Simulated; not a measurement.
Theory: DFT PBE, scalar-relativistic, plane waves, PAW, and for the lanthanide a 4f-in-core norm-conserving potential. Settings: cutoff 690 eV, Γ-centred meshes spaced at most about 0.3 Å⁻¹, and about 0.25 Å⁻¹ or finer for metals (2π included), Gaussian smearing. Cells run with spin keep no moment; the others have no spin polarisation.

These are static total energies at zero pressure.

Compare these two cells of SmIrF, each relaxed at this level.

1. Space group P-6m2 (No. 187), hexagonal, a = 4.403 Å, c = 3.147 Å. Around Sm lie 6 F at 2.99 Å, 6 Ir at 2.99 Å and 2 Sm at 3.15 Å; Ir is surrounded by 3 F at 2.54 Å, 6 Sm at 2.99 Å and 2 Ir at 3.15 Å; F has 3 Ir at 2.54 Å, 6 Sm at 2.99 Å and 2 F at 3.15 Å.

2. Space group P4/mmm (No. 123), tetragonal, a = 3.351 Å, c = 4.659 Å. Around Sm lie 4 F at 2.37 Å, 8 Ir at 3.32 Å and 4 Sm at 3.35 Å; around Ir lie 2 F at 2.33 Å, 8 Sm at 3.32 Å and 4 Ir at 3.35 Å; around F lie 2 Ir at 2.33 Å and 4 Sm at 2.37 Å.

**Question.** Which is lower in energy, and by how much?

**Answer.** Cell 1 is lower, by 76 meV/atom. Cell 1 has space group P-6m2 (No. 187), 17.6 Å³/atom and no gap on its mesh; cell 2 has space group P4/mmm (No. 123), 17.4 Å³/atom and no gap. Counting F atoms around Ir and Sm (those within 1.25 times the shortest such distance or 1.15 times the sum of covalent radii, 1.27 where that leaves under three; the shortest distance is added where it exceeds 1.18 times the sum of covalent radii), cell 1 has Sm 6, Ir 3 from 2.5 Å and cell 2 has Sm 4, Ir 2. Both come from invented guesses.

Spin–orbit coupling, which can matter for Ir, is left out. In P-6m2 an odd number of valence electrons (the lanthanide is held trivalent, its 4f shell in the core) allows no gap without spin; another valence of the lanthanide, a larger cell or a magnetic state could open one. Cells relaxed within their symmetry can be saddle points.

The lanthanide is trivalent by construction, without f bands, f moments or other valences.
